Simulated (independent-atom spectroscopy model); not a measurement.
## Data sheet for CaSi₂Pd₂ from an independent-atom model

Density 5.895 g/cm³ (from a DFT-relaxed cell); formula mass 309 g/mol; mass fractions Ca 13.0 %, Si 18.2 %, Pd 68.9 %.

**Ion backscattering.** Simulated ion backscattering from a thin film (Rutherford cross sections with L'Ecuyer screening, mean atomic weights, no energy loss or resonances); ideal resolution, and atoms about as light as the ion give no peak.

Conditions: 2 MeV ⁴He ions, scattering angle 160°.

| energy (keV) | assignment | relative intensity | kinematic factor | cross section (b/sr) |
| --- | --- | --- | --- | --- |
| 1146 | Si | 9.0 | 0.5731 | 0.259 |
| 1356 | Ca | 9.4 | 0.6779 | 0.539 |
| 1728 | Pd | 100.0 | 0.8642 | 2.88 |

**Neutron scattering length density.** Calculated from tabulated bound coherent scattering lengths (real part) and cross sections, with absorption scaled as 1/v; nuclear scattering only.

Wavelength 2.5 Å.

- Scattering length density: 2.85 × 10⁻⁶ Å⁻²
- Critical q: 0.0120 Å⁻¹
- Absorption coefficient: 0.233 cm⁻¹
- Incoherent coefficient: 0.00280 cm⁻¹
- N × coherent cross section (no crystal structure): 0.182 cm⁻¹
- 1/e length, absorption and incoherent: 42.5 mm
- X-ray scattering length density at Cu Kα (rₑNΣf₁, Henke): 45.7 × 10⁻⁶ Å⁻²
